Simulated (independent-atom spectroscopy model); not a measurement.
Simulated ion backscattering from a thin film (Rutherford cross sections with L'Ecuyer screening, mean atomic weights, no energy loss or resonances); ideal resolution, and atoms about as light as the ion give no peak. Conditions: 0.3 MeV ¹H ions, scattering angle 160°.

Question: Which composition gives this spectrum?

```tsv
energy (keV)	relative intensity
170.1	0.34
234.9	10.1
279.7	26.5
290.5	100.0
```

In this model the signal per atom, relative to the largest, is 0.00343 for the peak at 170.1, 0.0251 for the peak at 234.9, 0.265 for the peak at 279.7, 1.00 for the peak at 290.5.

A. Li₂Fe₃SbO₈
B. Li₆Fe₅SbO₁₂
C. Li₄Fe₃Sb₅O₁₆
D. LiFeSbO₄

Answer: D. Assignments: 170.1 Li, 234.9 O, 279.7 Fe, 290.5 Sb. Intensity over signal per atom gives Li 0.34/0.00343 ≈ 100, O 10.1/0.0251 ≈ 400, Fe 26.5/0.265 ≈ 100, Sb 100.0/1.00 ≈ 100, in the ratio 1 : 4 : 1 : 1.
